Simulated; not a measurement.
NaCuO2 in space group C2/m (No. 12; Na on 2c, Cu on 2a, O on 4i), DFT-PBEsol with PAW potentials. The conduction-band minimum lies on the D2–A line, 50 % of the way from D2, with 2 equivalent valleys. Second derivatives d²E/dk² of the lowest band at one valley (eV·Å²), along Cartesian directions:

```json
[
 {"direction": "[100]", "d²E/dk²": "2.186"},
 {"direction": "[010]", "d²E/dk²": "17.11"},
 {"direction": "[001]", "d²E/dk²": "10.94"},
 {"direction": "[110]", "d²E/dk²": "9.657"},
 {"direction": "[101]", "d²E/dk²": "5.839"},
 {"direction": "[011]", "d²E/dk²": "14.02"}
]
```

### Question
Find the principal effective masses, the density-of-states mass and the conductivity mass.

### Answer
Off-diagonal terms follow from H_xy = H[110] − (H_xx + H_yy)/2, and m*/mₑ = 7.620 eV·Å² over each eigenvalue: 0.45, 0.69, 3.6. One valley's DOS mass (m₁m₂m₃)^(1/3) = 1.0, conductivity mass 3/(Σ 1/mᵢ) = 0.76 mₑ.

### Question
What effective density of states Nc follows at 300 K for parabolic valleys?

### Answer
Nc = 2.509e19 × 2 × (1.0)^(3/2) ≈ 5.0e19 cm⁻³.

The workflow started from a Materials Project entry (that database holds measured and hypothetical structures alike); the Crystallography Open Database files this formula in space group No. 12, but the cells were not matched. Whether it is the stable phase at ambient conditions was not checked. The PBEsol relaxation kept the symmetry of its start; whether a distortion lowers the energy is not shown. The run is not spin-polarised. No Hubbard U is applied.

Potentials: the later of the program's two PAW sets.

Edges and masses are those of Kohn–Sham bands, whose gap is no quasiparticle gap.
